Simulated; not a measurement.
## Property card for two-dimensional LiF

LiF:
```yaml
crystal:
  lattice:
    - [3.12032, 0.00000, 0.00000]
    - [-1.56016, 2.70228, 0.00000]
    - [0.00000, 0.00000, 26.00000]
  atoms:
    - { symbol: Li, position: [0.33333, 0.66667, 0.50000] }
    - { symbol: F, position: [0.66667, 0.33333, 0.50000] }
```
Free-standing layer in the xy plane with vacuum along z and no interaction between images.

Method: plane-wave PAW PBE. Lattice and atoms are relaxed at this level; other levels are named.

Structure:

```
Quantity                                    Result
-------------------------------------  -----------
In-plane lattice                       a = 3.120 Å
Distance between the outermost nuclei       0.00 Å
```

Electronic structure:

```
Property                                                  Value
-------------------------------------------  ------------------
Band gap                                     6.75 eV (indirect)
Valence-band maximum                                       at K
Conduction-band minimum                                    at Γ
Ionisation potential (Kohn–Sham)                        7.87 eV
Electron affinity (Kohn–Sham)                           1.12 eV
Electron effective mass, in the valley at Γ             0.94 mₑ
```

Space group P-6m2 (flat honeycomb). The layer was typed in or built on a layer type; whether it exists free-standing was not checked. It is flat by the symmetry kept. The cell was relaxed with PBE under the symmetry of its start; its stability against distortions is not shown here.

Potentials: the later of the program's two PAW sets.
